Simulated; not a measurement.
**ZrSi2 (C49 type, space group Cmcm), scan of one atom of the cell**

ZrSi₂ (C49 type, space group Cmcm)

```yaml
crystal:
  lattice:
    - [1.85229, -7.39763, 0.00000]
    - [1.85229, 7.39763, 0.00000]
    - [0.00000, 0.00000, 3.67900]
  atoms:
    - { symbol: Si, position: [0.94686, 0.05314, 0.75000] }
    - { symbol: Si, position: [0.05314, 0.94686, 0.25000] }
    - { symbol: Si, position: [0.24979, 0.75021, 0.75000] }
    - { symbol: Si, position: [0.75021, 0.24979, 0.25000] }
    - { symbol: Zr, position: [0.60539, 0.39461, 0.75000] }
    - { symbol: Zr, position: [0.39461, 0.60539, 0.25000] }
```

In this cell atom 2 (Si, nearest neighbour Si at 2.420 Å; its periodic images, 3.7 Å or more away, move with it) is moved by s towards the nearest neighbour, unit vector (0.000, 0.650, 0.760); all other atoms and the cell stay fixed.

All values below come from PBE (plane waves to 420 eV, PAW, scalar-relativistic). k mesh 10×10×10 (Γ-centred), Fermi-Dirac smearing 0.05 eV. Energies are smeared free energies. Stress and pressure are positive under compression. With partly filled bands, energies and forces of such displacements shift with the k mesh and the smearing. F∥ is the force on the atom along that direction. F⊥ is the part of the force across the line. Relaxed ZrSi2 has the space group of a phase filed in the COD or a table of measured cells, and wasn't matched to it further. The PAW data are the program's earlier set. ZrSi2 is run without spin polarisation. ZrSi2 was relaxed with its symmetry unable to fall. ΔE is measured from the undisplaced structure.

```tsv
s (Å)	ΔE (meV/cell)	|F⊥| (eV/Å)	F∥ (eV/Å)	P (GPa)
-0.480	1076	1.794	4.291	3.3
-0.384	702	1.380	3.507	2.0
-0.288	404	0.991	2.698	1.0
-0.192	185	0.629	1.859	0.3
-0.096	48	0.295	0.975	0.0
0.000	0	0.009	0.007	0.0
0.096	51	0.275	-1.102	0.4
0.192	219	0.504	-2.440	1.3
0.288	531	0.692	-4.125	2.9
0.384	1027	0.832	-6.326	5.1
0.480	1769	0.916	-9.287	8.0
```

Read from the data:

```
Quantity                                                                                                                                               Result
--------------------------------------------------------  ---------------------------------------------------------------------------------------------------
Energy at s = 0.480 Å                                                                                                                           1769 meV/cell
Force along the line at s = -0.480 Å                                                                                                                4.29 eV/Å
Symmetry of the curve                                                                                     not even: the positive side lies higher at ±0.480 Å
Shape of the curve                                                                             a single well with its minimum at or next to zero displacement
Force constant k = d²E/ds² at s = 0 (finite differences)                                                                                           10.7 eV/Å²
Harmonic estimate at the end of the scan                  ½ks² = 1232 meV/cell against the computed 1769 meV/cell, so the well is stiffer than harmonic there
```

(A displaced cell: forces are minus the slopes of the energy, force constants its curvatures, and phonons follow from these.)
